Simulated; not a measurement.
**Trial structures of SrY2S4**

SrY2S4 was placed in 8 structures, borrowed from other compounds or built from prototypes, and relaxed with PBEsol and then r2SCAN+rVV10 in a plane-wave code, symmetry kept. Energies are static, from a final single point; gaps are the least over its mesh and special points. All cells are spin-unpolarised, without nuclear motion, and some may be hypothetical.

```tsv
start	ends in	volume (Å³/atom)	energy, r2SCAN+rVV10 (meV/atom)	gap, r2SCAN+rVV10 (eV)	shaken (PBEsol)
MnAl2Te4 type (No. 121)	I-42m	34.62	400	3.31	falls 336 meV
MgIn2Se4 type (No. 166)	R-3m	29.23	201	1.84	returns (7 atoms)
CdIn2Se4 type (No. 111)	P-42m	34.61	400	3.32	falls 370 meV
ZnIn2Se4 type (No. 121)	I-42m	34.61	400	3.31	falls 300 meV
CdGa2S4 type (No. 82)	I-4	27.40	316	3.24	falls 208 meV
SrAl2Te4 type (No. 97)	I422	26.54	349	2.04	falls 238 meV
ScTi2Ga4 type (No. 139)	I4/mmm	23.40	679	metal	falls 409 meV
CaY2Te4 type (No. 10)	P2/m	26.79	0	1.92	returns (7 atoms)
```
Energies count from the lowest cell; the last column tells what a randomly displaced small cell does when relaxed without symmetry, which tests only the distortions that fit it.

Of the symmetric cells the lowest is the one started from CaY2Te4 type (No. 10), which ends in P2/m (No. 10), 201 meV an atom below the next (MgIn2Se4 type (No. 166)). With PBEsol some shaken cells land within 15 meV an atom of the lowest symmetric one. Other structures, not tried here, could lie lower.

The cells shaken are PBEsol's, whose volumes can differ from those tabled by ten per cent. The falls are PBEsol's, in meV an atom on the shaken cell's own mesh; a cell that falls isn't a minimum, and its place in the table may change once it distorts.

The cells in order of energy (the first three):
- CaY2Te4 type (No. 10): P2/m, 26.79 Å³ an atom. Sr has 6 S at 2.96–3.00 Å; Y has 6 S at 2.70–2.78 Å; Y has 6 S at 2.74–2.75 Å; S has 3 Y at 2.75–2.78 Å and 2 Sr at 3.00 Å; S has 3 Y at 2.70–2.74 Å and 1 Sr at 2.96 Å.
- MgIn2Se4 type (No. 166): R-3m, 29.23 Å³ an atom. Sr has 6 S at 3.01 Å; Y has 5 S at 2.49–2.93 Å; S has 4 Y at 2.68–2.93 Å; S has 1 Y at 2.49 Å and 3 Sr at 3.01 Å.
- CdGa2S4 type (No. 82): I-4, 27.40 Å³ an atom. Sr has 8 S at 2.98–3.46 Å; Y has 4 S at 2.61 Å; S has 2 Y at 2.61 Å and 2 Sr at 2.98–3.46 Å.

The lowest symmetric cell:
```yaml
crystal:
  lattice:
    - [6.77515, 0.00000, -0.02265]
    - [0.00000, 4.02013, 0.00000]
    - [-2.16344, 0.00000, 6.89275]
  atoms:
    - { symbol: Sr, position: [0.50000, 0.00000, 0.50000] }
    - { symbol: Y, position: [0.00000, 0.00000, 0.00000] }
    - { symbol: Y, position: [0.50000, 0.50000, 0.00000] }
    - { symbol: S, position: [0.76172, 0.50000, 0.77482] }
    - { symbol: S, position: [0.26517, 0.00000, 0.78541] }
    - { symbol: S, position: [0.23828, 0.50000, 0.22518] }
    - { symbol: S, position: [0.73483, 0.00000, 0.21459] }
```

The runs are scalar-relativistic, without spin-orbit coupling.

Wall time of the runs with 7 atoms in the input: r2SCAN+rVV10 single point (8 runs), 13 to 52 s each; PBEsol relaxation (16 runs), 15 s to 3 min each; r2SCAN+rVV10 relaxation (8 runs), 32 to 93 s each. They ran on 4 threads of various Arm Neoverse and Intel Xeon processors. Launch command: `dft run input.yaml --threads 4 --pin off --max-ram 4608MiB --backend cpu --events-out ev --progress --plain --runs-dir out`. The times give a sense of scale, and aren't a controlled comparison. The hosts were shared, and the program was a development build.
